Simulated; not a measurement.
Si2W:
```yaml
crystal:
  lattice:
    - [-1.59289, 1.59289, 3.88623]
    - [1.59289, -1.59289, 3.88623]
    - [1.59289, 1.59289, -3.88623]
  atoms:
    - { symbol: Si, position: [0.33469, 0.33469, 0.00000] }
    - { symbol: Si, position: [0.66531, 0.66531, 0.00000] }
    - { symbol: W, position: [0.00000, 0.00000, 0.00000] }
```

Relaxed with LDA. Special points in fractions of this cell's reciprocal vectors: Γ (0.000, 0.000, 0.000); X (0.000, 0.000, 0.500); P (0.250, 0.250, 0.250); N (0.000, 0.500, 0.000); M (0.500, 0.500, -0.500); S (0.292, 0.708, -0.292); S0 (-0.292, 0.292, 0.292); R (-0.084, 0.084, 0.500); G (0.500, 0.500, -0.084).

Q: List the band energies nearest the Fermi level at these points for LDA in a plane-wave PAW code.

A: In eV from the Fermi level; about four levels below and three above (degenerate sets whole), none deeper than 8.9 eV; points with the same levels are listed once.

```json
[
 {"k": "Γ", "below": "-3.71 -3.48 -2.90 -2.90", "above": "0.61 2.89 2.93"},
 {"k": "X", "below": "-5.48 -5.09 -3.36 -1.69", "above": "2.88 3.01 3.19"},
 {"k": "P", "below": "-6.68 -6.68 -3.02 -2.43 -2.43", "above": "0.11 3.01 3.71"},
 {"k": "N", "below": "-4.87 -2.87 -2.87 -0.47", "above": "2.74 2.84 4.00"},
 {"k": "M", "below": "-0.80 -0.80 -0.54 -0.54", "above": "0.80 4.56 5.03"},
 {"k": "S", "below": "-3.15 -2.77 -2.52 -0.36", "above": "1.79 2.56 3.61"},
 {"k": "R", "below": "-5.19 -4.10 -3.22 -2.29", "above": "2.03 2.15 3.09"}
]
```

Space group I4/mmm (MoSi2 or CaC2 type). The cell was relaxed with LDA under the symmetry of its start. No spin polarisation was allowed. Scalar-relativistic: spin–orbit coupling is off unless named, which matters more the heavier the elements.

Potentials: the earlier of the program's two PAW sets. The files were generated under PBE; for other functionals the program regenerates the frozen cores, and for LDA and PBEsol the local potential too.
